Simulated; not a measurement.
An input:

Input:
```yaml
crystal:
  lattice:
    - [3.2092998578, 0.0, 0.0]
    - [-1.6046499289, 2.7793352052, 0.0]
    - [0.0, 0.0, 5.2106]
  atoms:
    - { symbol: Mg, position: [0.3333333333, 0.6666666667, 0.25] }
    - { symbol: Mg, position: [0.6666666667, 0.3333333333, 0.75] }
kpoints:
  mp_grid: { grid: [12, 12, 7] }
hamiltonian:
  xc: r2scan
  dispersion: d4
  pseudopotentials: { kind: paw }
scf:
  occupations: { method: gaussian, width: 0.1 }
relax:
  f_tol: 0.02
  max_steps: 150
  cell: {}
output: { eigenvalues: true }
```

How many symmetry operations and irreducible k-points will the run report?

24 operations, 76 of 1008 k-points.

With a cutoff of 500 eV, how many plane waves at Γ?

1165.

It took roughly 30 core-seconds on shared server cores.

Space group P6_3/mmc (hcp (Mg type)). The cell was relaxed with r²SCAN+D4 under the symmetry of its start. The pairwise dispersion correction was not fitted to metals.

Potentials: the later of the program's two PAW sets.

The program is a plane-wave DFT code.
